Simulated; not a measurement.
## Nb₂SiO₃ under compression: one row to predict

It was reached by relaxing an invented guess, and it needn't be the stable form of this composition.

These are results of DFT PBE, scalar-relativistic, plane waves, PAW, not measurements. Cutoff 420 eV, Γ-centred 6×6×6 mesh (12-atom cell), Gaussian smearing of 0.10 eV, no spin polarisation.

```cif
data_structure
_symmetry_space_group_name_H-M 'Pc'
_symmetry_Int_Tables_number 7
_cell_length_a 5.3583
_cell_length_b 5.3346
_cell_length_c 5.3137
_cell_angle_alpha 90.000
_cell_angle_beta 97.117
_cell_angle_gamma 90.000
_cell_volume 150.72
loop_
_atom_site_label
_atom_site_type_symbol
_atom_site_symmetry_multiplicity
_atom_site_Wyckoff_symbol
_atom_site_fract_x
_atom_site_fract_y
_atom_site_fract_z
_atom_site_occupancy
Nb1 Nb 2 a 0.33493 0.08011 0.71157 1
Nb2 Nb 2 a 0.73815 0.71014 0.80656 1
Si1 Si 2 a 0.28141 0.54865 0.54836 1
O1 O 2 a 0.06404 0.90299 0.87324 1
O2 O 2 a 0.94053 0.54204 0.53566 1
O3 O 2 a 0.64094 0.99252 0.52461 1
```

The cell was set to several volumes, with shape and atoms relaxed at each where symmetry leaves them free. Pressure is positive in compression, and energies count from the lowest row. No row has a gap on its mesh.

| row | V (Å³/atom) | P (GPa) | ΔE (meV/atom) |
| --- | --- | --- | --- |
| 1 | 11.053 | 26.55 | 113.4 |
| 2 | 11.429 | 18.57 | 60.4 |
| 3 | 11.806 | ? | ? |
| 4 | 12.183 | 5.23 | 5.9 |
| 5 | 12.560 | -0.01 | 0.0 |
| 6 | 12.937 | -4.45 | 5.4 |
| 7 | 13.313 | -8.11 | 20.2 |
| 8 | 13.816 | -11.89 | 51.9 |

Question: Find B = −V·ΔP/ΔV from rows 4 and 6 and from rows 1 and 2, and from the two its slope B′ and its value B0 at zero pressure.

Answer: Rows 4 and 6 give −(12.183 + 12.937)/2 × (-4.45 − (5.23))/(12.937 − 12.183) = 161.2 GPa at a mean pressure of 0.39 GPa. Rows 1 and 2 give −(11.053 + 11.429)/2 × (18.57 − (26.55))/(11.429 − 11.053) = 238.6 GPa at a mean pressure of 22.56 GPa. So B′ = (238.6 − 161.2)/(22.56 − (0.39)) = 3.49 and B0 = 161.2 − 3.49 × (0.39) = 159.8 GPa. A third-order Birch–Murnaghan fit to all the energies gives B0 = 158.3 GPa and B′ = 4.5.

Question: Estimate the pressure and energy of row 3.

Answer: From row 5, V0 = 12.560 × (1 + (-0.01)/159.8) = 12.559 Å³/atom. Murnaghan's form P = (B0/B′)·[(V0/V)^B′ − 1] gives (159.8/3.49) × [(12.559/11.806)^3.49 − 1] = 11.03 GPa; the computed pressure is 11.41 GPa, so the estimate is off by -0.38 GPa. The work of compression from row 4, with the mean of the two pressures, gives ΔE = 5.9 + (11.03 + 5.23)/2 × (12.183 − 11.806)/160.2 × 1000 = 25.0 meV/atom (1 eV/Å³ = 160.2 GPa); the computed value is 25.3 meV/atom.

All volumes keep the k mesh of the relaxed cell. A later test with randomly moved atoms came back to the same energy, though modes that don't fit the test's cell weren't probed.

Run times: 9 of the runs behind this (inputs of 12 atoms; 1 unconverged or failed) lasted 57 s to 4.6 min of wall time each (median 3.4 min), on one thread of AMD EPYC 9R45 (Zen 5). Among them: PBE cell relaxation, 2.6 min; PBE fixed-volume relaxation (7 runs), 3.2 to 4.6 min each. Launch command: `dft run input.yaml --threads 1 --pin off --max-ram 2560MiB --backend cpu --events-out ev --progress --plain --runs-dir out`. The times give a sense of scale, and aren't a controlled comparison. The hosts were shared, and the program was a development build.
